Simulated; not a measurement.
Two structure types, many compounds: PtS type, P4₂/mmc against wurtzite

The same compounds were relaxed in two structure types, A (PtS type, P4₂/mmc) and B (wurtzite). The sign of the energy difference maps which chemistry favours which net.

SiC serves as the reference. Energies compare within a row alone.

Data:

Computed with a plane-wave PAW program. energies: PBE, total energy at 0 K with the change to a 700 eV cutoff added (comparable within one formula alone); volumes: PBE, relaxed cell; gaps, gap of B: PBE; electronegativity spread: pymatgen's element table; height above the lowest phase: PBE, against the lowest phase of the formula computed here.

The figures follow from the printed values by these rules: ΔE = E(B) − E(A); volume change = V(B)/V(A) − 1; shift = ΔE − ΔE_ref.

```
crystal         E of A (eV/atom)  E of B (eV/atom)  V of A (Å³/atom)  V of B (Å³/atom)  gap of A (eV)  gap of B (eV)  electronegativity spread (Pauling)  lower of the two above the lowest phase (meV/atom)  E(B) − E(A) (meV/atom)  volume change (%)  ΔE against the reference (meV/atom)
--------------  ----------------  ----------------  ----------------  ----------------  -------------  -------------  ----------------------------------  --------------------------------------------------  ----------------------  -----------------  -----------------------------------
CdS                    −4578.601         −4578.917             26.74             26.04           0.00           1.11                                0.89                                                   0                  −316.0               −2.6                                  811
GaN                    −2083.160         −2083.963             12.38             11.76           0.00           1.71                                1.23                                                   0                  −803.0               −5.0                                  324
BN                      −269.365          −271.124              6.71              5.97           0.00           5.23                                1.00                                                  94                 −1759.0              −11.0                                 −632
ZnO                    −1943.109         −1943.429             12.39             12.33           0.00           0.74                                1.79                                                   0                    −320               −0.5                                  807
SiC, reference          −442.452          −443.579             11.12             10.50           0.00           2.31                                0.65                                                   4                 −1127.0               −5.6                                    0
```

Started from generated or typed cells, with no claim that the phase is known: CdS; ZnO; SiC. Runs started from generated or typed cells of the structure named: GaN (for some of its values); BN (for some of its values). No claim is made that these are known or stable phases: GaN; BN. No gap (0.00) means none at this level, which can close a small real gap. Spin–orbit coupling is left out unless named.

Worked example:

Arithmetic for ZnO:

1. ΔE = 1000 × (−1943.429 − (−1943.109)) = −320 meV/atom
2. volume change: 100 × (12.33/12.39 − 1) = −0.5 %
3. ΔE against the reference: (−320) − (−1127.0) = 807 meV/atom

For SiC, step by step:

1. ΔE = 1000 × (−443.579 − (−442.452)) = −1127.0 meV/atom
2. volume change: 100 × (10.50/11.12 − 1) = −5.6 %

Result:

By ΔE (most in favour of B first): BN (−1759.0 ± 6.9), SiC (−1127.0 ± 6.9), GaN (−803.0 ± 6.9), ZnO (−320 ± 6.9) ≈ CdS (−316.0 ± 6.9). The ± follows from allowances picked for this note (energies 0.004 eV/atom, energies 0.004 eV/atom, 4 meV/atom on the figure itself), carried to first order and added in quadrature; ≈ joins neighbours closer than their two ± added in quadrature.

A is lower for no row; B is lower for CdS, GaN, BN, ZnO, SiC.

Caveats:

Phases never computed could lie lower. Vibrational terms are left out. Caveats that name a compound hold for one or both of its types. Rows are a sample of the formulas computed in both types, kept where one of the types is near the lowest computed phase for half the rows or more. Limits of the draw: compounds alone, the lowest cell of each type. As a rule kept out of such tables: 4f compounds, open-shell compounds run without a Hubbard term, cells found unstable in the tests at hand, cells close to a higher symmetry, and runs set to a pressure or over 12 % in volume from the crystal's fullest run.
